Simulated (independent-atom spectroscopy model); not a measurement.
Peak areas are calculated for a homogeneous solid (computed cross sections, dipole angular factors, TPP-2M paths, tabulated binding energies of the elements, no chemical shifts). The TPP-2M gap parameter is set to 0, which shortens the paths if the solid is an insulator. At this photon energy non-dipole terms are ignored and TPP-2M is extrapolated. Listed are full shells bound by more than 14 eV, with kinetic energy above 150 eV and area above 1 % of the strongest (a doublet is listed only if both partners pass the cuts on binding and kinetic energy, and then whole if its stronger partner passes 1 %); Auger lines and the 2s levels of N, O and F are left out, and shallow levels are bands in real solids. Conditions: photon energy 2984.3 eV, 90° between source and analyser; density 6.795 g/cm³.

Q: Every element of the compound shows at least one peak. Which elements are present, and in what ratio?

| binding energy (eV) | relative intensity |
| --- | --- |
| 16.8 | 2.9 |
| 19.3 | 1.5 |
| 32.1 | 11.3 |
| 33.3 | 8.1 |
| 34.3 | 1.7 |
| 95.6 | 34.3 |
| 102.5 | 13.2 |
| 105.3 | 9.4 |
| 153.2 | 12.2 |
| 196.0 | 17.8 |
| 205.8 | 9.2 |
| 274.7 | 8.6 |
| 528.2 | 75.4 |
| 537.5 | 53.3 |
| 766.4 | 100.0 |
| 812.7 | 51.3 |
| 836.0 | 64.2 |
| 853.0 | 45.5 |
| 940.0 | 42.8 |
| 1128.0 | 60.5 |
| 1209.0 | 29.8 |
| 1362.0 | 22.3 |

In this model the signal per atom, relative to the largest, is 1.00 for the peak at 836.0, 0.778 for the peak at 766.4.

A: LaSb₂. Assignments: 16.8 La 5p3/2, 19.3 La 5p1/2, 32.1 Sb 4d5/2, 33.3 Sb 4d3/2, 34.3 La 5s, 95.6 Sb 4p, 102.5 La 4d5/2, 105.3 La 4d3/2, 153.2 Sb 4s, 196.0 La 4p3/2, 205.8 La 4p1/2, 274.7 La 4s, 528.2 Sb 3d5/2, 537.5 Sb 3d3/2, 766.4 Sb 3p3/2, 812.7 Sb 3p1/2, 836.0 La 3d5/2, 853.0 La 3d3/2, 940.0 Sb 3s, 1128.0 La 3p3/2, 1209.0 La 3p1/2, 1362.0 La 3s. Intensity over signal per atom gives La 64.2/1.00 ≈ 64, Sb 100.0/0.778 ≈ 130, in the ratio 1 : 2.
